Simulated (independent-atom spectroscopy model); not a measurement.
Photoelectron survey of Ca₄MnN₄

Material: Ca₄MnN₄, density 3.298 g/cm³ (from a DFT-relaxed cell). Peak areas are calculated for a homogeneous solid (computed cross sections, dipole angular factors, TPP-2M paths, tabulated binding energies of the elements, no chemical shifts). The TPP-2M gap parameter is set to 0, which shortens the paths if the solid is an insulator. Listed are full shells bound by more than 14 eV, with kinetic energy above 150 eV and area above 1 % of the strongest (a doublet is listed only if both partners pass the cuts on binding and kinetic energy, and then whole if its stronger partner passes 1 %); Auger lines and the 2s levels of N, O and F are left out, and shallow levels are bands in real solids.

Conditions: photon energy 1486.7 eV, 45° between source and analyser.

```csv
binding energy (eV),assignment,relative intensity
25.4,Ca 3p,18.7
44.3,Ca 3s,11.5
47.2,Mn 3p,12.6
82.3,Mn 3s,5.4
346.2,Ca 2p3/2,100.0
349.7,Ca 2p1/2,51.3
401.6,N 1s,47.4
438.4,Ca 2s,67.3
638.7,Mn 2p3/2,52.9
649.9,Mn 2p1/2,27.2
769.1,Mn 2s,20.6
```
